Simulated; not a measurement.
A relaxation computed with an electronic-structure code, from input to last step.

```yaml
crystal:
  lattice:
    - [4.2870902412, 0.0, 0.0]
    - [0.0, 4.2870902412, 0.0]
    - [0.0, 0.0, 10.1703150514]
  atoms:
    - { symbol: Sr, position: [0.0, 0.0, 0.0] }
    - { symbol: Sr, position: [0.5, 0.5, 0.5] }
    - { symbol: Si, position: [0.0, 0.0, 0.3730849439] }
    - { symbol: Si, position: [0.5, 0.5, 0.1269150561] }
    - { symbol: Si, position: [0.5, 0.5, 0.8730849439] }
    - { symbol: Si, position: [0.0, 0.0, 0.6269150561] }
    - { symbol: Pd, position: [0.0, 0.5, 0.25] }
    - { symbol: Pd, position: [0.5, 0.0, 0.25] }
    - { symbol: Pd, position: [0.5, 0.0, 0.75] }
    - { symbol: Pd, position: [0.0, 0.5, 0.75] }
basis:
  ecutwfc: 500
kpoints:
  mp_grid: { grid: [8, 8, 4] }
hamiltonian:
  xc: r2scan
scf:
  occupations: { method: gaussian, width: 0.1 }
output:
  forces: true
  stress: true
  eigenvalues: true
relax:
  adjacent_minimum: "off"
  f_tol: 0.008
  max_steps: 40
  cell: { stress_tol: 0.015, fix: [c, angles] }
```

```bash
dft run input.yaml --threads 1 --pin off --max-ram 2560MiB --backend cpu --events-out ev --progress --plain --runs-dir out
```

The calculation used an electronic-structure code, DFT r2SCAN, scalar-relativistic, plane waves, PAW.

Of 5 frames 4 are shown, positions in Å and forces in eV/Å; the SCF threshold varies from step to step. Steps run on the plane waves of an earlier cell, with a Pulay correction in the pressure. The basis is chosen afresh for the last frame, the zero of the energies, and at times for earlier ones too; energy and pressure can step there, also at an unchanged geometry. Where two frames share a geometry here, they differ by under 2 meV/atom and 0.3 GPa.

```xyz
10
Lattice="4.2871 0.0000 0.0000 0.0000 4.2871 0.0000 0.0000 0.0000 10.1703" Properties=species:S:1:pos:R:3:forces:R:3 pbc="T T T" step=1 free_energy_over_end_meV_per_atom=0.07 pressure_GPa=-0.98
Sr    0.0000    0.0000    0.0000    0.0000    0.0000    0.0000
Sr    2.1435    2.1435    5.0852    0.0000    0.0000    0.0000
Si    0.0000    0.0000    3.7944    0.0000    0.0000   -0.0312
Si    2.1435    2.1435    1.2908    0.0000    0.0000    0.0312
Si    2.1435    2.1435    8.8795    0.0000    0.0000   -0.0312
Si    0.0000    0.0000    6.3759    0.0000    0.0000    0.0312
Pd    0.0000    2.1435    2.5426    0.0000    0.0000    0.0000
Pd    2.1435    0.0000    2.5426    0.0000    0.0000    0.0000
Pd    2.1435    0.0000    7.6277    0.0000    0.0000    0.0000
Pd    0.0000    2.1435    7.6277    0.0000    0.0000    0.0000
10
Lattice="4.2799 0.0000 0.0000 0.0000 4.2799 0.0000 0.0000 0.0000 10.1703" Properties=species:S:1:pos:R:3:forces:R:3 pbc="T T T" step=2 free_energy_over_end_meV_per_atom=-0.03 pressure_GPa=-0.61
Sr    0.0000    0.0000    0.0000    0.0000    0.0000    0.0000
Sr    2.1400    2.1400    5.0852    0.0000    0.0000    0.0000
Si    0.0000    0.0000    3.7945    0.0000    0.0000   -0.0111
Si    2.1400    2.1400    1.2907    0.0000    0.0000    0.0111
Si    2.1400    2.1400    8.8797    0.0000    0.0000   -0.0111
Si    0.0000    0.0000    6.3758    0.0000    0.0000    0.0111
Pd    0.0000    2.1400    2.5426    0.0000    0.0000    0.0000
Pd    2.1400    0.0000    2.5426    0.0000    0.0000    0.0000
Pd    2.1400    0.0000    7.6277    0.0000    0.0000    0.0000
Pd    0.0000    2.1400    7.6277    0.0000    0.0000    0.0000
10
Lattice="4.2810 0.0000 0.0000 0.0000 4.2810 0.0000 0.0000 0.0000 10.1703" Properties=species:S:1:pos:R:3:forces:R:3 pbc="T T T" step=3 free_energy_over_end_meV_per_atom=-0.03 pressure_GPa=-0.65
Sr    0.0000    0.0000    0.0000    0.0000    0.0000    0.0000
Sr    2.1405    2.1405    5.0852    0.0000    0.0000    0.0000
Si    0.0000    0.0000    3.7937    0.0000    0.0000   -0.0082
Si    2.1405    2.1405    1.2915    0.0000    0.0000    0.0082
Si    2.1405    2.1405    8.8789    0.0000    0.0000   -0.0082
Si    0.0000    0.0000    6.3766    0.0000    0.0000    0.0082
Pd    0.0000    2.1405    2.5426    0.0000    0.0000    0.0000
Pd    2.1405    0.0000    2.5426    0.0000    0.0000    0.0000
Pd    2.1405    0.0000    7.6277    0.0000    0.0000    0.0000
Pd    0.0000    2.1405    7.6277    0.0000    0.0000    0.0000
10
Lattice="4.2815 0.0000 0.0000 0.0000 4.2815 0.0000 0.0000 0.0000 10.1703" Properties=species:S:1:pos:R:3:forces:R:3 pbc="T T T" step=5 free_energy_over_end_meV_per_atom=0.00 pressure_GPa=-0.65
Sr    0.0000    0.0000    0.0000    0.0000    0.0000    0.0000
Sr    2.1408    2.1408    5.0852    0.0000    0.0000    0.0000
Si    0.0000    0.0000    3.7926    0.0000    0.0000   -0.0013
Si    2.1408    2.1408    1.2925    0.0000    0.0000    0.0013
Si    2.1408    2.1408    8.8778    0.0000    0.0000   -0.0013
Si    0.0000    0.0000    6.3777    0.0000    0.0000    0.0013
Pd    0.0000    2.1408    2.5426    0.0000    0.0000    0.0000
Pd    2.1408    0.0000    2.5426    0.0000    0.0000    0.0000
Pd    2.1408    0.0000    7.6277    0.0000    0.0000    0.0000
Pd    0.0000    2.1408    7.6277    0.0000    0.0000    0.0000
```

The run took 4.5 min on 1 thread of Arm Neoverse V2, with other jobs on the host, peak memory 1 GiB.